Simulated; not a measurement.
An input:

Input:
```yaml
crystal:
  lattice:
    - [4.1980172345, 0.0, 0.0]
    - [0.0, 4.1980172345, 0.0]
    - [0.0, 0.0, 4.1980172345]
  atoms:
    - { symbol: Sn, position: [0.0, 0.0, 0.0] }
    - { symbol: Mo, position: [0.0, 0.5, 0.5] }
    - { symbol: Mo, position: [0.5, 0.0, 0.5] }
    - { symbol: Mo, position: [0.5, 0.5, 0.0] }
    - { symbol: C, position: [0.5, 0.5, 0.5] }
kpoints:
  mp_grid: { grid: [10, 10, 10] }
hamiltonian:
  xc: r2scan
  pseudopotentials: { paw: { folder: ./paw }, kind: paw }
scf:
  occupations: { method: gaussian, width: 0.05 }
relax:
  f_tol: 0.002
  max_steps: 60
  cell: { stress_tol: 0.015 }
output: { eigenvalues: true }
```

### Question
How many symmetry operations and irreducible k-points will the run report?

### Answer
48 operations, 56 of 1000 k-points.

### Question
With a cutoff of 500 eV, how many plane waves at Γ?

### Answer
1863.

It took roughly 50 core-seconds on shared server cores.

Space group Pm-3m (anti-perovskite). The start of the workflow was typed in or built on a structure type; neither database checked (COD, Materials Project) lists it. Its standing as an ambient phase is unchecked. The cell was relaxed with r²SCAN under the symmetry of its start; whether a distortion lowers the energy is not shown. The run is not spin-polarised. Its formation energy is positive at this level, so the cell may be metastable or incomplete. Scalar-relativistic: spin–orbit coupling is off unless named, which matters more the heavier the elements.

Potentials: the earlier of the program's two PAW sets. The files were generated under PBE; for other functionals the program regenerates the frozen cores, and for LDA and PBEsol the local potential too.

The program is a plane-wave DFT code.
